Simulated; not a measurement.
The cell whose phonons are given is a generated cell of Cr: the first start was made by placing the elements on the sites of a structure type, and the end was not matched to a known phase here, so it may be hypothetical. Known forms of Cr include space group No. 229.

Phonons of a relaxed structure of Cr by density-functional perturbation theory (low response-accuracy setting, no LO–TO term) at Γ and zone-boundary points with q components 0 or ½ of the primitive reciprocal vectors. The numbers are results of PBE (plane waves to 420 eV, PAW, scalar-relativistic), not measurements. Γ-centred k-mesh 22×22×20, Fermi–Dirac smearing 0.05 eV, no spin polarisation (a magnetic state may lie lower and have other phonons). The values are rounded to 5 cm⁻¹; in metals and narrow-gap cells they move by 10 % and more with mesh and smearing.

```
Cr
1.0
    1.20320    -2.27725     0.00000
    1.20320     2.27725     0.00000
    0.00000     0.00000     2.24779
Cr
1
Direct
  0.00000   0.00000   0.00000
```

Space group Cmmm (No. 65).

| q | wavenumbers (cm⁻¹; i marks imaginary) |
|---|---|
| Γ | 0 (×3) |
| S (½, 0, 0) | 225i, 150, 310 |
| Y (½, ½, 0) | 225i, 85, 310 |
| Z (0, 0, ½) | 205i, 180i, 250 |

Question: What do these wavenumbers say about the structure?

Answer: It is dynamically unstable: imaginary modes at S (½, 0, 0) (225i cm⁻¹), Y (½, ½, 0) (225i cm⁻¹), Z (0, 0, ½) (205i cm⁻¹).

Question: The atoms are displaced along the most unstable mode at S (½, 0, 0) (largest move 0.15 Å) and cell and atoms are relaxed. What results?

Answer: The pattern moves Cr by 1.00 (largest amplitude of each element, relative to the largest of all) and lowers the symmetry to P2/c (No. 13) in a cell of 2 atoms. On relaxation it does not go back: it reaches I4/mmm (No. 139), 0.48 eV/atom below the parent; volume -4.1 %.

Space group I4/mmm (No. 139); a = b = 2.361 Å, c = 4.239 Å, α = β = γ = 90.00°

```csv
atom,site,symmetry,x,y,z
Cr,2a,4/mmm,0.0000,0.0000,0.0000
```
(The calculation used a cell of 1 atom; values per cell refer to that cell.)

No spin polarisation in the result. A magnetic state may lie lower.
